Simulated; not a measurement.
TiS2:
Space group P-3m1 (No. 164); a = 3.315 Å, b = 3.315 Å, c = 5.447 Å, α = 90.00°, β = 90.00°, γ = 120.00°

```json
[
 {"atom": "Ti", "site": "1a", "symmetry": "-3m.", "x": "0.0000", "y": "0.0000", "z": "0.0000"},
 {"atom": "S", "site": "2d", "symmetry": "3m.", "x": "0.3333", "y": "0.6667", "z": "0.2609"}
]
```

Relaxed at zero pressure with plane-wave PAW LDA.

Question: The volume is raised by 3 % and shape and atoms relax at that volume. What pressure results, and how do the axes share the change?

Answer: -1.1 GPa; a 0.5 %, b 0.5 %, c 2.0 %; the energy rises by 2 meV/atom.

Question: Give the new structure.

Answer: 
Space group P-3m1 (No. 164); a = 3.331 Å, b = 3.331 Å, c = 5.554 Å, α = 90.00°, β = 90.00°, γ = 120.00°

```csv
atom,site,symmetry,x,y,z
Ti,1a,-3m.,0.0000,0.0000,0.0000
S,2d,3m.,0.3333,0.6667,0.2553
```

The phase is kept; no other phase was compared at this pressure.

Symmetry was held in the LDA relaxation; of distortions, only those at the zone centre were tested. The run is not spin-polarised. A crystal of weakly bound layers computed without a dispersion correction: the cell and the soft elastic constants depend strongly on that.

Potentials: the earlier of the program's two PAW sets. The files were generated under PBE; for other functionals the program regenerates the frozen cores, and for LDA and PBEsol the local potential too.
